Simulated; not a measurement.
What a trial cell of MgZr₂ relaxes into

All numbers below come from DFT PBE, scalar-relativistic, plane waves, PAW. Cutoff 420 eV, Gaussian smearing, Γ-centred meshes. Cell and atoms relax first on a coarse mesh and then on a finer one. In between, the cell is made exact in the group found at 0.06 Å. In metals the finer mesh still leaves noise of several meV/atom or more. The steps can't lower the symmetry of their start. No spin polarisation in the relaxation; trial moments died out in a coarse test.

Recipe of this trial structure of MgZr₂: random cell by space group and Wyckoff sites (Fm-3m, No. 225). The dimensions are guesses.

Space group Fm-3m (No. 225). a = 5.723 Å, b = 5.723 Å, c = 5.723 Å, α = 90.00°, β = 90.00°, γ = 90.00°
```tsv
atom	site	symmetry	x	y	z
Mg	4a	m-3m	0.0000	0.0000	0.0000
Zr	8c	-43m	0.2500	0.7500	0.7500
```

Formation energies are uncorrected and refer to the elements' standard structures at the same level.

**Question.** Where does the relaxation end?

**Answer.** The symmetry stays Fm-3m (No. 225). The end has the fluorite type. The volume per atom grows by 62.4 %, from 15.6 to 25.4 Å³. The shortest distance goes from 2.48 Å (Mg–Zr) to 2.91 Å (Mg–Zr). The energy falls by about 1.5 eV/atom (the start's value is from the coarse mesh). Conventional cell: a = 6.726 Å. Mg is surrounded by 8 Zr at 2.91 Å; around Zr lie 4 Mg at 2.91 Å and 6 Zr at 3.36 Å.

Space group Fm-3m (No. 225). a = 6.726 Å, b = 6.726 Å, c = 6.726 Å, α = 90.00°, β = 90.00°, γ = 90.00°
| atom | site | symmetry | x | y | z |
| --- | --- | --- | --- | --- | --- |
| Mg | 4a | m-3m | 0.0000 | 0.0000 | 0.0000 |
| Zr | 8c | -43m | 0.2500 | 0.7500 | 0.7500 |

**Question.** How does it come out in energy, and is it a metal?

**Answer.**

- Energy over the elements: +0.74 eV/atom
- Gap on the 12×12×12 mesh of the 3-atom cell: 0 eV (a metal)

A positive value: parting into the elements would lower its energy.

The last run used Gaussian smearing of 0.10 eV. A structure relaxed within its symmetry needn't be a true minimum.

Wall times with 3 atoms in the input, where recorded: PBE single point (2 runs), 0.93 to 3.2 s each; PBE cell relaxation (2 runs), 10 to 20 s each. They ran on one thread of Arm Neoverse V2. Launch command: `dft run input.yaml --threads 1 --pin off --max-ram 2048MiB --backend cpu --events-out ev --progress --plain --runs-dir out`. Each time covers all that its run computed. The hosts were shared, and the program was a development build.
